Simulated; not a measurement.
Input file for the program:

Input:
```yaml
crystal:
  lattice:
    - [3.1136178436, 0.0, 0.0]
    - [-1.5568089218, 2.6964721503, 0.0]
    - [0.0, 0.0, 4.9836340238]
  atoms:
    - { symbol: Al, position: [0.6666666667, 0.3333333333, 0.4990334634] }
    - { symbol: Al, position: [0.3333333333, 0.6666666667, 0.9990334634] }
    - { symbol: N, position: [0.6666666667, 0.3333333333, 0.8809665366] }
    - { symbol: N, position: [0.3333333333, 0.6666666667, 0.3809665366] }
kpoints:
  mp_grid: { grid: [10, 10, 6] }
basis: { xc_grid: 2 }
hamiltonian:
  xc: pbesol
  pseudopotentials: { paw: { folder: ./paw }, kind: paw }
scf:
  occupations: { method: gaussian, width: 0.01 }
relax:
  f_tol: 0.002
  max_steps: 60
  cell: { stress_tol: 0.03 }
output: { eigenvalues: true }
```

Output (shortened):

```
Pseudopotential: Al, paw, valence charge 3
Pseudopotential: N, paw, valence charge 5
Functional definition: PBEsol
Crystal: 4 atoms, lattice volume = 41.842 Å³
Basis set: ecut = 420 eV, 809 PW (Γ), exchange–correlation on 48×48×72 points (8 copies of the dense FFT grid, shifted against one another)
Bands: 12, of which v1, the nominal top of the filled ones, is band 8 counted from 1 (7 counted from 0)
Symmetry: 12 space group operations
Space group: P63mc (ITA 186), of the structure as read, at distance tolerance 3.5e-5 Å
k-points: 56 of 600 (time reversal used)
SCF iter   1: F=—  HF=-1814.635170 eV  |F-HF|=—  |Δ(HF+E_count)|=         —  Δρ=1.30e-1  dr2=8.74e0  ethr=3.10e-3  ⟨swp⟩=5.8  Hψ=4231  notcnv=0
preconditioner: auto → none
SCF iter   2: F=—  HF=-1812.041513 eV  |F-HF|=—  |Δ(HF+E_count)|=    2.59e0  Δρ=3.49e-2  dr2=3.65e-1  ethr=3.10e-3  ⟨swp⟩=2.9  Hψ=1953  notcnv=0
SCF iter   3: F=—  HF=-1811.935973 eV  |F-HF|=—  |Δ(HF+E_count)|=   1.06e-1  Δρ=1.29e-2  dr2=4.04e-2  ethr=2.28e-3  ⟨swp⟩=1.0  Hψ=752  notcnv=0
SCF iter   4: F=—  HF=-1811.925436 eV  |F-HF|=—  |Δ(HF+E_count)|=   1.05e-2  Δρ=4.23e-4  dr2=3.76e-5  ethr=2.53e-4  ⟨swp⟩=2.0  Hψ=895  notcnv=0
SCF iter   5: F=—  HF=-1811.925428 eV  |F-HF|=—  |Δ(HF+E_count)|=   7.86e-6  Δρ=5.27e-5  dr2=4.17e-7  ethr=2.35e-7  ⟨swp⟩=2.0  Hψ=1104  notcnv=0
SCF iter   6: F=-1811.925429 eV  HF=-1811.925429 eV  |F-HF|=8.12e-9  |Δ(HF+E_count)|=   3.42e-8  Δρ=5.31e-6  dr2=1.03e-8  ethr=6.25e-10  ⟨swp⟩=5.1  Hψ=3429  notcnv=0
SCF 1 converged in 6 iterations: F = -1811.925429 eV  dr2 = 1.03e-8
relax step   1: F+E_penalty+E_count = -1811.92542852 eV  Δ(F+E_penalty+E_count) = +0.000e0 eV  max|allowed force component| = 2.460e-3 eV/Å  Δτ_max = 0.0000 Å  P = -0.020 GPa  Ω = 41.842 Å³  (6 SCF iters, dr2 threshold 1.00e-7 eV, accepted)
Crystal: 4 atoms, lattice volume = 41.839 Å³
iter 1 solved again at ethr=8.21e-10 eV; its pass at ethr=3.10e-3 eV (dr2=1.31e-7 eV) is discarded
SCF iter   1: F=—  HF=-1811.925462 eV  |F-HF|=—  |Δ(HF+E_count)|=         —  Δρ=1.71e-5  dr2=1.37e-7  ethr=8.21e-10  ⟨swp⟩=2.6  Hψ=4366  notcnv=0
preconditioner: auto → none
SCF iter   2: F=—  HF=-1811.925433 eV  |F-HF|=—  |Δ(HF+E_count)|=   2.92e-5  Δρ=4.22e-6  dr2=6.57e-9  ethr=8.21e-10  ⟨swp⟩=2.0  Hψ=1120  notcnv=0
SCF iter   3: F=—  HF=-1811.925433 eV  |F-HF|=—  |Δ(HF+E_count)|=  8.47e-10  Δρ=1.48e-6  dr2=4.57e-10  ethr=4.11e-11  ⟨swp⟩=2.0  Hψ=1081  notcnv=0
iter 4 did not close the SCF: its close was put off for the readings that it lacked (scf_convergence_deferred on its scf_iter line)
SCF iter   4: F=-1811.925433 eV  HF=-1811.925433 eV  |F-HF|=3.18e-12  |Δ(HF+E_count)|=  8.59e-11  Δρ=2.27e-7  dr2=1.22e-11  ethr=2.86e-12  ⟨swp⟩=1.0  Hψ=672  notcnv=0
iter 5 did not close the SCF: its close was put off for the readings that it lacked (scf_convergence_deferred on its scf_iter line)
SCF iter   5: F=-1811.925433 eV  HF=-1811.925433 eV  |F-HF|=2.27e-13  |Δ(HF+E_count)|=  4.55e-12  Δρ=2.85e-8  dr2=1.12e-13  ethr=1.00e-12  ⟨swp⟩=1.0  Hψ=672  notcnv=0
iter 6 did not close the SCF: its close was put off for the readings that it lacked (scf_convergence_deferred on its scf_iter line)
SCF iter   6: F=-1811.925433 eV  HF=-1811.925433 eV  |F-HF|=6.82e-13  |Δ(HF+E_count)|=  2.27e-13  Δρ=3.34e-9  dr2=2.75e-15  ethr=1.00e-12  ⟨swp⟩=1.0  Hψ=672  notcnv=0
iter 7 did not close the SCF: its close was put off for the readings that it lacked (scf_convergence_deferred on its scf_iter line)
SCF iter   7: F=-1811.925433 eV  HF=-1811.925433 eV  |F-HF|=2.27e-13  |Δ(HF+E_count)|=  4.55e-13  Δρ=6.16e-10  dr2=1.01e-16  ethr=1.00e-12  ⟨swp⟩=1.0  Hψ=672  notcnv=0
SCF iter   8: F=-1811.925433 eV  HF=-1811.925433 eV  |F-HF|=2.27e-13  |Δ(HF+E_count)|=  4.55e-13  Δρ=6.06e-11  dr2=1.34e-18  ethr=1.00e-12  ⟨swp⟩=1.0  Hψ=1568  notcnv=0
SCF 2 converged in 8 iterations: F = -1811.925433 eV  dr2 = 1.34e-18
relax step   2: F+E_penalty+E_count = -1811.92543270 eV  Δ(F+E_penalty+E_count) = -4.185e-6 eV  max|allowed force component| = 1.817e-3 eV/Å  Δτ_max = 0.0000 Å  P = -0.009 GPa  Ω = 41.839 Å³  energy of the carried Pulay correction = +3.709e-6 eV  (8 SCF iters, accepted)
Crystal: 4 atoms, lattice volume = 41.839 Å³
iter 1 solved again at ethr=1.15e-8 eV; its pass at ethr=3.10e-3 eV (dr2=1.83e-6 eV) is discarded
SCF iter   1: F=—  HF=-1811.925462 eV  |F-HF|=—  |Δ(HF+E_count)|=         —  Δρ=3.21e-6  dr2=1.64e-9  ethr=1.15e-8  ⟨swp⟩=3.0  Hψ=6507  notcnv=0
preconditioner: auto → none
SCF iter   2: F=—  HF=-1811.925433 eV  |F-HF|=—  |Δ(HF+E_count)|=   2.91e-5  Δρ=1.70e-6  dr2=5.74e-10  ethr=1.02e-11  ⟨swp⟩=3.3  Hψ=1417  notcnv=0
SCF iter   3: F=—  HF=-1811.925433 eV  |F-HF|=—  |Δ(HF+E_count)|=  3.41e-11  Δρ=1.11e-6  dr2=2.17e-10  ethr=3.59e-12  ⟨swp⟩=1.0  Hψ=672  notcnv=0
SCF iter   4: F=—  HF=-1811.925433 eV  |F-HF|=—  |Δ(HF+E_count)|=  1.36e-12  Δρ=7.09e-7  dr2=8.11e-11  ethr=1.35e-12  ⟨swp⟩=1.0  Hψ=672  notcnv=0
SCF iter   5: F=—  HF=-1811.925433 eV  |F-HF|=—  |Δ(HF+E_count)|=  4.55e-12  Δρ=5.41e-7  dr2=4.67e-11  ethr=1.00e-12  ⟨swp⟩=1.0  Hψ=672  notcnv=0
SCF iter   6: F=—  HF=-1811.925433 eV  |F-HF|=—  |Δ(HF+E_count)|=  2.73e-12  Δρ=3.82e-7  dr2=2.31e-11  ethr=1.00e-12  ⟨swp⟩=1.0  Hψ=672  notcnv=0
iter 7 did not close the SCF: its close was put off for the readings that it lacked (scf_convergence_deferred on its scf_iter line)
SCF iter   7: F=-1811.925433 eV  HF=-1811.925433 eV  |F-HF|=4.55e-13  |Δ(HF+E_count)|=  3.18e-12  Δρ=2.02e-7  dr2=6.45e-12  ethr=1.00e-12  ⟨swp⟩=1.0  Hψ=672  notcnv=0
iter 8 did not close the SCF: its close was put off for the readings that it lacked (scf_convergence_deferred on its scf_iter line)
SCF iter   8: F=-1811.925433 eV  HF=-1811.925433 eV  |F-HF|=0.00e0  |Δ(HF+E_count)|=  9.09e-13  Δρ=8.10e-8  dr2=1.04e-12  ethr=1.00e-12  ⟨swp⟩=1.0  Hψ=672  notcnv=0
iter 9 did not close the SCF: its close was put off for the readings that it lacked (scf_convergence_deferred on its scf_iter line)
SCF iter   9: F=-1811.925433 eV  HF=-1811.925433 eV  |F-HF|=0.00e0  |Δ(HF+E_count)|=    0.00e0  Δρ=2.77e-8  dr2=1.21e-13  ethr=1.00e-12  ⟨swp⟩=1.0  Hψ=672  notcnv=0
iter 10 did not close the SCF: its close was put off for the readings that it lacked (scf_convergence_deferred on its scf_iter line)
SCF iter  10: F=-1811.925433 eV  HF=-1811.925433 eV  |F-HF|=4.55e-13  |Δ(HF+E_count)|=  4.55e-13  Δρ=9.73e-11  dr2=3.42e-18  ethr=1.00e-12  ⟨swp⟩=1.0  Hψ=672  notcnv=0
SCF iter  11: F=-1811.925433 eV  HF=-1811.925433 eV  |F-HF|=4.55e-13  |Δ(HF+E_count)|=  6.82e-13  Δρ=1.30e-10  dr2=6.00e-18  ethr=1.00e-12  ⟨swp⟩=1.8  Hψ=1661  notcnv=0
SCF 3 converged in 11 iterations: F = -1811.925433 eV  dr2 = 6.00e-18
relax step   3: F+E_penalty+E_count = -1811.92543270 eV  Δ(F+E_penalty+E_count) = +6.821e-13 eV  max|allowed force component| = 1.817e-3 eV/Å  Δτ_max = 0.0000 Å  P = -0.010 GPa  Ω = 41.839 Å³  stress off target by 1.39e-2 GPa  SCF on the basis re-selected at …
basis re-selected at this cell: Δ(F+E_penalty+E_count) = +6.821e-13 eV, ΔP =  0.000 GPa vs the last step
the relaxation is at rest under the 12 symmetry operations that the run kept from its start: a minimum is not shown …
SCF converged after 11 iterations
Stability not checked: this state was not tested for a lower state beside it, because too few of the mixer's solves of this state at the end of the SCF gave a …
Free energy (F): -1811.925433 eV
Harris-Foulkes:  -1811.925433 eV  (|F-HF|=4.55e-13)
Internal energy: -1811.925433 eV  (E = F + TS)
E sigma→0 (E₀):  -1811.925433 eV
Fermi energy:    9.082948 eV
--- Per-component energies (eV) ---
  E_band       = 28.458807
  E_kinetic    = 311.974465
  E_local      = -418.973002  (includes V_loc(G=0)·N_el)
  E_nonlocal   = 89.683212
  E_hartree    = 153.508031
  E_xc         = -195.985520
  E_vxc        = -213.008455  (∫ρ·V_xc dr)
  E_paw        = -1160.731102  (= ΣΔE_a)
  E_vpaw       = -48.235152  (= ΣTr[D̂ρ^β])
  E_aug_tail   = 0.001678  (compensation charges beyond the density's cutoff)
  E_ewald      = -591.497671
  E_core_change = 0.094476  (= ΣΔE_core)
  E_smearing   =  0.000000  (= −TS)
  E_closure    = 0.000000  (closes the sum)
  Σ components = -1811.925433   (vs F -1811.925433, Δ=0.00e0)
  [band-id]    e_kinetic+e_local+e_nonlocal+2·e_hartree+e_vxc+e_vpaw+e_augmentation_tail = 28.458807   (vs E_band 28.458807, Δ=6.00e-10)
--- Forces (eV/Å), atoms counted from 1 ---
  atom   1  Al     0.00000000     0.00000000    -0.00181731
  atom   2  Al     0.00000000     0.00000000    -0.00181731
  atom   3  N      0.00000000     0.00000000     0.00181604
  atom   4  N      0.00000000     0.00000000     0.00181604
  max |Σ_I F_I| component: 2.55e-6 eV/Å
--- Stress (GPa, compression-positive) ---
       -0.013865       0.000000       0.000000
        0.000000      -0.013865       0.000000
        0.000000       0.000000      -0.000990
  P = ⅓ Tr σ = -0.0096 GPa (-0.096 kbar)
--- Band table (eV; the first three rows and the last of 56) ---
  k-point 0: bands = ["-8.1136", "-5.9404", "0.9928", "6.1584", "6.1584", "6.8116", "6.8116", "7.0346", "11.1312", "13.5769", "17.5248", "18.0480"]
  k-point 1: bands = ["-8.0065", "-6.1518", "1.3679", "6.1998", "6.1998", "6.4231", "6.7653", "6.7653", "11.6311", "13.6444", "17.3489", "18.0163"]
  k-point 2: bands = ["-7.6958", "-6.6530", "2.3494", "5.1223", "6.3145", "6.3145", "6.6409", "6.6409", "12.5867", "13.7080", "17.0678", "18.0517"]
  k-point 55: bands = ["-5.5740", "-5.5740", "2.0726", "2.0726", "3.3408", "3.3408", "6.2066", "6.2066", "13.9748", "13.9748", "15.1387", "15.1387"]
--- Relaxed structure (2 steps of the walk, 2 accepted, 1 SCFs on fresh bases) ---
  F+E_penalty+E_count = -1811.92543270 eV   max|allowed force component| = 1.817e-3 eV/Å   (the final SCF, on the basis selected at the relaxed cell)
  cell:  # Å, volume = 41.8394 Å³
    - [3.113605499986038, 0.0, 0.0]
    - [-1.556802749993019, 2.696461460350857, 0.0]
    - [0.0, 0.0, 4.983418773665033]
  atoms:
    - { symbol: Al, position: [0.6666666666666667, 0.3333333333333334, 0.49902452618578497] }
    - { symbol: Al, position: [0.3333333333333334, 0.6666666666666669, 0.9990245261857852] }
    - { symbol: N, position: [0.6666666666666667, 0.3333333333333334, 0.8809754738142155] }
    - { symbol: N, position: [0.3333333333333334, 0.6666666666666669, 0.3809754738142153] }
```

Cost: around 10 core-seconds (rough) on shared cores.

Space group P6_3mc (wurtzite). The PBEsol relaxation kept the symmetry of its start.

Potentials: the earlier of the program's two PAW sets. The files were generated under PBE; for other functionals the program regenerates the frozen cores, and for LDA and PBEsol the local potential too.

The program is a plane-wave DFT code.
